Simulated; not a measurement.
SnPd3:
```xyz
4
Lattice="4.0017 0.0000 0.0000 0.0000 4.0017 0.0000 0.0000 0.0000 4.0017" Properties=species:S:1:pos:R:3 pbc="T T T"
Sn     0.0000     0.0000     0.0000
Pd     0.0000     2.0009     2.0009
Pd     2.0009     0.0000     2.0009
Pd     2.0009     2.0009     0.0000
```

Relaxed with r²SCAN.

Task: Which orbitals make up the states near the Fermi level in r²SCAN in a plane-wave PAW code?

Result: Within 0.5 eV of the Fermi level: Pd 4d 79 %, Sn 5p 10 %, outside the projected shells 7 %. Projections are on Löwdin-orthogonalised atomic valence shells; empty p or d shells of many metals are not among them.

Task: Tabulate the density of states.

Result: States/eV per cell of 4 atoms, in 0.25 eV bins, energy from the Fermi level.

```csv
E (eV),total,Pd 4d,Sn 5p,Sn 5s
-7.85,0.00,0.00,0.00,0.00
-7.60,0.00,0.00,0.00,0.00
-7.35,0.00,0.00,0.00,0.00
-7.10,0.00,0.00,0.00,0.00
-6.85,0.00,0.00,0.00,0.00
-6.60,0.00,0.00,0.00,0.00
-6.35,0.13,0.03,0.08,0.00
-6.10,0.43,0.12,0.27,0.01
-5.85,0.76,0.25,0.45,0.01
-5.60,2.04,0.91,0.99,0.03
-5.35,2.51,1.26,1.09,0.04
-5.10,3.05,1.87,1.03,0.02
-4.85,3.39,2.19,1.07,0.01
-4.60,4.96,4.02,0.80,0.02
-4.35,7.02,6.22,0.67,0.03
-4.10,7.36,6.66,0.55,0.02
-3.85,6.46,6.08,0.27,0.01
-3.60,6.52,6.04,0.38,0.01
-3.35,5.37,4.90,0.37,0.01
-3.10,8.26,7.70,0.42,0.01
-2.85,6.49,5.97,0.39,0.01
-2.60,5.03,4.58,0.34,0.01
-2.35,4.40,4.03,0.27,0.02
-2.10,7.19,6.90,0.19,0.01
-1.85,11.54,11.19,0.21,0.01
-1.60,7.48,7.17,0.20,0.02
-1.35,8.00,7.35,0.27,0.18
-1.10,5.60,4.96,0.19,0.22
-0.85,3.68,2.81,0.26,0.18
-0.60,4.43,3.59,0.31,0.19
-0.35,4.25,3.46,0.33,0.16
-0.10,1.81,1.37,0.22,0.09
0.15,0.21,0.14,0.06,0.00
0.40,0.36,0.19,0.13,0.00
0.65,0.91,0.36,0.29,0.01
0.90,1.97,0.93,0.80,0.02
1.15,2.30,0.98,1.01,0.05
1.40,1.63,0.58,0.73,0.07
1.65,1.43,0.44,0.65,0.07
1.90,1.29,0.35,0.60,0.08
2.15,1.25,0.30,0.57,0.08
2.40,1.16,0.26,0.54,0.08
2.65,1.13,0.23,0.51,0.09
2.90,1.08,0.20,0.49,0.08
3.15,1.03,0.17,0.46,0.07
3.40,0.94,0.14,0.42,0.05
3.65,0.90,0.13,0.39,0.05
3.90,0.81,0.10,0.34,0.04
4.15,0.74,0.09,0.30,0.03
4.40,0.71,0.07,0.26,0.03
4.65,0.65,0.06,0.21,0.02
```

Space group Pm-3m (Cu3Au type). The first step of the workflow began from a Materials Project structure, measured or hypothetical; the Crystallography Open Database files this formula in space group No. 221, but the cells were not matched. Whether it is the stable phase at ambient conditions was not checked. Symmetry was held in the r²SCAN relaxation; whether a distortion lowers the energy is not shown. The run is not spin-polarised. Scalar-relativistic: spin–orbit coupling is off unless named, which matters more the heavier the elements.

Potentials: the later of the program's two PAW sets.
